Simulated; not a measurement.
A plane-wave DFT run (scalar-relativistic PAW potentials unless the input names others): input and command.

```yaml
crystal:
  lattice:
    - [1.5616256268, 0.901604976, 2.5498557987]
    - [-1.5616256268, 0.901604976, 2.5498557987]
    - [0.0, -1.8032099521, 2.5498557987]
  atoms:
    - { symbol: Re, position: [0.5, 0.5, 0.5] }
    - { symbol: B, position: [0.0, 0.0, 0.0] }
basis:
  ecutwfc: 420
kpoints:
  mp_grid: { grid: [24, 24, 24] }
hamiltonian:
  xc: pbe
scf:
  occupations: { method: gaussian, width: 0.1 }
  max_iter: 50
output:
  forces: true
  eigenvalues: true
  stress: true
total_charge: 6
```

```bash
dft run input.yaml --threads 1 --pin off --max-ram 2560MiB --backend cpu --events-out ev --progress --plain --runs-dir out
```

Abridged log:
```
Basis set: ecut = 420 eV, 411 PW (Γ), exchange–correlation on 48×48×48 points (8 copies of the dense FFT grid, shifted against one another)
Bands: 10, of which v1, the nominal top of the filled ones, is band 6 counted from 1 (5 counted from 0)
Symmetry: 12 space group operations
k-points: 1313 of 13824
SCF iter   1: F=—  HF=-11175.946152 eV  |F-HF|=—  |Δ(HF+E_count)|=         —  Δρ=6.78e-1  dr2=1.05e2  ethr=1.77e-3  ⟨swp⟩=5.2  Hψ=98052  notcnv=0
SCF iter   2: F=—  HF=-11137.627132 eV  |F-HF|=—  |Δ(HF+E_count)|=    3.83e1  Δρ=2.90e-1  dr2=2.18e1  ethr=1.77e-3  ⟨swp⟩=4.0  Hψ=53144  notcnv=0
SCF iter   3: F=—  HF=-11130.101101 eV  |F-HF|=—  |Δ(HF+E_count)|=    7.53e0  Δρ=5.41e-2  dr2=8.83e-1  ethr=1.77e-3  ⟨swp⟩=4.9  Hψ=49287  notcnv=0  defer=4
SCF iter   4: F=—  HF=-11129.862586 eV  |F-HF|=—  |Δ(HF+E_count)|=   2.39e-1  Δρ=7.15e-3  dr2=5.54e-3  ethr=1.77e-3  ⟨swp⟩=2.9  Hψ=32396  notcnv=0  defer=55
SCF iter   5: F=—  HF=-11129.881430 eV  |F-HF|=—  |Δ(HF+E_count)|=   1.88e-2  Δρ=3.85e-3  dr2=3.47e-3  ethr=4.62e-5  ⟨swp⟩=2.0  Hψ=25045  notcnv=0  defer=51
SCF iter   6: F=—  HF=-11129.880359 eV  |F-HF|=—  |Δ(HF+E_count)|=   1.07e-3  Δρ=5.90e-4  dr2=8.10e-5  ethr=2.89e-5  ⟨swp⟩=2.0  Hψ=15836  notcnv=0  defer=55
SCF iter   7: F=—  HF=-11129.880329 eV  |F-HF|=—  |Δ(HF+E_count)|=   3.07e-5  Δρ=6.50e-5  dr2=8.12e-7  ethr=6.75e-7  ⟨swp⟩=2.0  Hψ=15855  notcnv=0  defer=53
SCF iter   8: F=-11129.880329 eV  HF=-11129.880329 eV  |F-HF|=9.79e-10  |Δ(HF+E_count)|=   7.01e-8  Δρ=4.59e-6  dr2=3.14e-9  ethr=8.33e-10  ⟨swp⟩=7.4  Hψ=86026  notcnv=0
SCF 1 converged in 8 iterations: F = -11129.880329 eV  dr2 = 3.14e-9
SCF converged after 8 iterations
Free energy (F): -11129.880329 eV
Harris-Foulkes:  -11129.880329 eV  (|F-HF|=9.79e-10)
Internal energy: -11129.866567 eV  (E = F + TS)
E sigma→0 (E₀):  -11129.873448 eV
Entropy (-TS):   -0.013761 eV (-6.881 meV/atom)
Fermi energy:    16.396591 eV
--- Forces (eV/Å), atoms counted from 1 ---
  atom   1  Re     0.00000000     0.00000000     0.00000000
  atom   2  B      0.00000000     0.00000000     0.00000000
--- Stress (GPa, compression-positive) ---
      303.378033       0.000000       0.000000
        0.000000     303.378033       0.000000
        0.000000       0.000000     303.346023
  P = ⅓ Tr σ = 303.3674 GPa (3033.674 kbar)
```

**Question.** What is wrong with this input?

**Answer.** The fault is a net charge on a solid that should be neutral, 6 electrons a cell too few, offset by a uniform background, so that energy and pressure hang on that convention (total_charge: not typed → 6, the first being the value of the sound run). Setting it back cures it. The run converged all the same, with a total energy on another zero, pressure 303.37 GPa (with the neutralising background of the charged cell), largest force 0.000 eV/Å, no gap on the mesh, so convergence alone doesn't show that an input is right. A reference run on usual settings, whose relaxation ended at this geometry, converged, and the end of its own relaxation has pressure 0.00 GPa, largest force 0.000 eV/Å, no gap on the mesh.

Time: 35 s on 1 thread of Intel(R) Xeon(R) Platinum 8259CL CPU @ 2.50GHz (Skylake/Cascade Lake) (shared host), peak memory 0.63 GiB.